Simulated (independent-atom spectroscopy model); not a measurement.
Calculated for a thin film: kinematic factor at the mean atomic weight, Rutherford cross section in the laboratory frame with L'Ecuyer screening, area = atoms × cross section. Energy loss, isotope splitting and nuclear resonances are left out, resolution is ideal, and atoms about as light as the ion give no peak. Conditions: 2 MeV ⁴He ions, scattering angle 170°.

Q: Which composition gives this spectrum?

```tsv
energy (keV)	relative intensity
505	0.21
1672	43.4
1765	100.0
```

In this model the signal per atom, relative to the largest, is 0.0103 for the peak at 505, 0.542 for the peak at 1672, 1.00 for the peak at 1765.

A. Y₂CI₂
B. YCI
C. Y₄CI₅
D. Y₆C₂I₇

A: C. Assignments: 505 C, 1672 Y, 1765 I. Intensity over signal per atom gives C 0.21/0.0103 ≈ 20, Y 43.4/0.542 ≈ 80, I 100.0/1.00 ≈ 100, in the ratio 1 : 4 : 5.
